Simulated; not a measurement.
LiP2C2, a known structure type with other elements, at an estimated volume

```
P C Li
1.0
     0.00000    3.68516    0.00000
     3.68516    0.00000    0.00000
     1.84258    1.84258   -4.52705
P C Li
2 2 1
Direct
  0.38800 0.38800 0.22400
  0.61200 0.61200 0.77600
  0.75000 0.25000 0.50000
  0.25000 0.75000 0.50000
  0.00000 0.00000 0.00000
```

Method: PBE, no spin polarisation; PAW, plane waves to 420 eV, 8×8×8 Γ-centred mesh, methfessel-paxton occupations (width 0.0941 eV), atoms fixed.

(1) Is it stable against the elements?

(2) Is there a gap?

(3) Which atom feels the largest force, and which way?

(4) Is the cell too large or too small?

Origin: a known structure type with other elements, at an estimated volume, so it need not be a known compound. Caveats: many states at the Fermi level without spin polarisation, so a magnetic state may lie lower; atoms or cell far from equilibrium.

Answers

(1) 1.55 eV an atom against the elements' usual phases (free molecules for gases, crystals otherwise, with no correction for O₂ or N₂), so at this geometry it isn't bound against them. Relaxing would lower it.

(2) It is a metal, with about 2.8 states/eV a cell as the mean within 0.25 eV of the Fermi level, mostly C p (56 %) and P p (21 %).

(3) The largest is on P1 (and as large on other atoms): 4.93 eV/Å, components (0.00, 0.00, -4.93). It makes 180° with the line to a nearest neighbour, P2 at 2.03 Å, pointing away from it.

(4) The pressure is -4.2 GPa (compression positive), so with the atoms held at these fractions the cell would first shrink; the forces are large, so a full relaxation may end otherwise. The principal stresses -6.5, -6.5, 0.4 GPa differ, so its shape would change too.

Timing: the run behind this (5 atoms in its input) took 40 s (wall time) on one thread (processor not recorded). The command was `dft run input.yaml --threads 1 --pin off --max-ram 2560MiB --backend cpu --events-out ev --progress --plain --runs-dir out`. The program was a development build.
